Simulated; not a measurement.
Crystals of one structure type (diamond), relaxed and computed with an electronic-structure code at the r²SCAN level (PAW).

| crystal | a (Å) | gap (eV) |
|---|---|---|
| C | [?] | [?] |
| Si | 5.444 | 0.77 |
| Ge | 5.673 | 0.36 |
| Sn | 6.566 | none |

**Question.** Some entries are withheld; supply them.

**Answer.** 
- C, a (Å): 3.560
- C, gap (eV): 4.36

Not the usual ambient phase: Sn, diamond. All cells were relaxed under the symmetry of their starts (and spin orders); stability against distortions was not tested throughout. Spin–orbit coupling is left out wherever it is not named.

Potentials: the later of the program's two PAW sets.
